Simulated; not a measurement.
MoN:
```
CELL_PARAMETERS angstrom
      5.75010     0.00000     0.00000
     -2.87505     4.97974     0.00000
      0.00000     0.00000     5.65502
ATOMIC_POSITIONS crystal
  Mo 0.51166 0.48834 0.49275
  Mo 0.02332 0.51166 0.99275
  Mo 0.51166 0.02332 0.49275
  Mo 0.48834 0.51166 0.99275
  Mo 0.97668 0.48834 0.49275
  Mo 0.48834 0.97668 0.99275
  Mo 0.00000 0.00000 0.48497
  Mo 0.00000 0.00000 0.98497
  N  0.83348 0.16652 0.74755
  N  0.66696 0.83348 0.24755
  N  0.83348 0.66696 0.74755
  N  0.16652 0.83348 0.24755
  N  0.33304 0.16652 0.74755
  N  0.16652 0.33304 0.24755
  N  0.66667 0.33333 0.22113
  N  0.33333 0.66667 0.72113
```

Relaxed with PBE. Special points in fractions of this cell's reciprocal vectors: Γ (0.000, 0.000, 0.000); M (0.500, 0.000, 0.000); K (0.333, 0.333, 0.000); A (0.000, 0.000, 0.500); L (0.500, 0.000, 0.500); H (0.333, 0.333, 0.500).

Question: List the band energies nearest the Fermi level at these points for PBE in a plane-wave PAW code.

Answer: In eV from the Fermi level; about four levels below and three above (degenerate sets whole), none deeper than 8.9 eV; points with the same levels are listed once.

| k | below | above |
|---|---|---|
| Γ | -1.62 -1.62 -1.07 -1.07 | 0.70 0.70 0.80 |
| M | -0.96 -0.12 -0.11 -0.06 | 0.18 0.24 0.27 |
| K | -1.08 -1.08 -0.64 -0.64 -0.53 | 0.10 0.10 0.38 |
| A | -0.54 -0.54 -0.54 -0.54 | 2.13 2.13 2.15 2.15 2.15 2.15 |
| L | -0.41 -0.41 -0.26 -0.26 | 0.15 0.15 0.24 0.24 |
| H | -1.02 -1.02 -0.71 -0.71 | 1.18 1.18 1.54 1.54 |

Space group P6_3mc. The first step of the workflow began from a Materials Project structure, measured or hypothetical; the Crystallography Open Database files this formula in space group No. 186, but the cells were not matched. Whether it is the stable phase at ambient conditions was not checked. The PBE relaxation kept the symmetry of its start; its stability against distortions is not shown here. The run is not spin-polarised. Scalar-relativistic: spin–orbit coupling is off unless named, which matters more the heavier the elements.

Potentials: the earlier of the program's two PAW sets.
